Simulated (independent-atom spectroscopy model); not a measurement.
# Ba₂ZrS₄: calculated X-ray and electron spectroscopy data

Density 4.152 g/cm³ (from a DFT-relaxed cell); formula mass 494 g/mol; mass fractions Ba 55.6 %, Zr 18.5 %, S 26.0 %.

**Electron mean free paths.** Calculated: TPP-2M for λ, Dirac partial waves of free atoms for elastic scattering, and the effective attenuation length L = λ(1 − 0.738 ω), ω being the single-scattering albedo. The TPP-2M gap parameter is set to 0, which shortens the paths if the solid is an insulator. Both formulas are extrapolated above 2 keV.

TPP-2M valence count per formula unit: 32; free-electron plasmon energy 14.9 eV.

```
energy (eV)  inelastic λ (nm)  elastic (nm)  transport (nm)  albedo  attenuation length (nm)
        118             0.578         0.375            1.27   0.313                    0.444
        200             0.760         0.502            1.75   0.303                    0.590
        300             0.979         0.616            2.39   0.291                    0.769
        700              1.78         0.960            5.51   0.244                     1.46
       1400              3.03          1.43            12.8   0.191                     2.60
       1440              3.10          1.46            13.2   0.189                     2.66
       2000              4.02          1.78            20.4   0.165                     3.53
      10000              15.3          5.24             217   0.066                     14.6
```

**Photoelectron survey.** Simulated survey. Each area is atoms × Dirac-Hartree-Slater cross section × dipole angular factor (unpolarised light) × TPP-2M mean free path, with flat transmission and tabulated elemental binding energies, so there are no chemical shifts. The TPP-2M gap parameter is set to 0, which shortens the paths if the solid is an insulator. At this photon energy non-dipole terms are ignored and TPP-2M is extrapolated. Listed are full shells bound by more than 14 eV, with kinetic energy above 150 eV and area above 1 % of the strongest (a doublet is listed only if both partners pass the cuts on binding and kinetic energy, and then whole if its stronger partner passes 1 %); Auger lines and the 2s levels of N, O and F are left out, and shallow levels are bands in real solids.

Conditions: photon energy 9251.7 eV, 45° between source and analyser.

```tsv
binding energy (eV)	assignment	relative intensity
89.9	Ba 4d5/2	2.0
92.6	Ba 4d3/2	1.4
178.6	Ba 4p3/2	6.5
192.0	Ba 4p1/2	3.9
230.9	S 2s	3.9
253.5	Ba 4s	4.7
329.8	Zr 3p3/2	3.5
343.5	Zr 3p1/2	2.0
430.3	Zr 3s	3.6
780.5	Ba 3d5/2	10.0
795.7	Ba 3d3/2	7.3
1063.0	Ba 3p3/2	29.0
1137.0	Ba 3p1/2	17.1
1293.0	Ba 3s	18.3
2223.0	Zr 2p3/2	18.7
2307.0	Zr 2p1/2	10.6
2472.0	S 1s	45.1
2532.0	Zr 2s	16.6
5247.0	Ba 2p3/2	100.0
5624.0	Ba 2p1/2	55.4
5989.0	Ba 2s	39.8
```

**X-ray optical constants.** Computed refractive index n = 1 − δ + iβ (Henke tables, independent atoms, no near-edge structure). The attenuation length counts photoabsorption alone, and no critical angle is given where β exceeds 0.3 δ.

```csv
hν (eV),δ,β,attenuation length (μm),critical angle (°)
152,1.251e-02,2.772e-03,0.234,9.06
158,9.459e-03,1.991e-03,0.314,7.88
929.7,6.016e-04,3.192e-04,0.332,–
1253.6,3.860e-04,1.422e-04,0.553,–
2984.3,7.826e-05,1.662e-05,1.99,0.717
3540,5.681e-05,9.090e-06,3.07,0.611
6403.8,1.771e-05,2.750e-06,5.60,0.341
7680,1.268e-05,1.438e-06,8.94,0.289
9251.7,8.819e-06,7.287e-07,14.6,0.241
```

The total electron density is 1.09 per Å³.
